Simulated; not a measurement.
KNbO₃ (tetragonal-perovskite type, space group P4mm)

```yaml
crystal:
  lattice:
    - [3.99247, 0.00000, 0.00000]
    - [0.00000, 3.99247, 0.00000]
    - [0.00000, 0.00000, 4.22404]
  atoms:
    - { symbol: Nb, position: [0.50000, 0.50000, 0.45872] }
    - { symbol: K, position: [0.00000, 0.00000, 0.94107] }
    - { symbol: O, position: [0.50000, 0.50000, 0.89275] }
    - { symbol: O, position: [0.50000, 0.00000, 0.40673] }
    - { symbol: O, position: [0.00000, 0.50000, 0.40673] }
```

Equation-of-state scan: isotropic scaling of the cell above, V₀ being its volume. The atoms relax within the cell's symmetry.

All values below come from PBE (plane waves to 420 eV, PAW, scalar-relativistic). k mesh 9×9×8 (Γ-centred), Fermi-Dirac smearing 0.05 eV. Compression counts positive. KNbO3 is run without spin polarisation. KNbO3 was relaxed with its symmetry unable to fall. This is a high-temperature form of KNbO3.

At one point of the scan the stress tensor (GPa) is:

```
  -11.9      0.0      0.0
    0.0    -11.9      0.0
    0.0      0.0     -4.1
```

Task: Which point is it?
(A) V/V₀ = 1.075
(B) V/V₀ = 1.100
(C) V/V₀ = 1.050
(D) V/V₀ = 1.025

Result: B, V/V₀ = 1.100

(Under strain, the slope of the energy per volume gives the stress and its curvature an elastic modulus.)
